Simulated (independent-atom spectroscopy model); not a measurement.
# NaSi₃BO₈: electron backscattering and penetration

Material: NaSi₃BO₈, density 2.682 g/cm³ (from a DFT-relaxed cell). Monte Carlo simulation with 6000 electron tracks, free-atom Dirac elastic cross sections and the Joy-Luo stopping power; no straggling, secondaries or channelling.

Input settings:

```yaml
task: "sem"
elements: ["Na", "Si", "B", "O"]
counts: [1, 3, 1, 8]
density: 2.682   # g/cm^3
beam_energy: [5, 15, 30]   # keV
tilt: 0   # deg
```

Beam tilt 0° from the normal.

```csv
beam (keV),backscatter coefficient,mean exit energy / beam energy,depth holding 99 % of tracks (nm),median deposition depth (nm),radius holding 90 % of exits (nm)
5,0.12,0.61,300,120,180
15,0.11,0.57,1900,790,1200
30,0.10,0.57,6500,2700,4100
```

Run: 1.3 s of CPU time on 1 thread of Intel(R) Xeon(R) Processor @ 2.60GHz (shared host), peak memory 0.87 GiB.
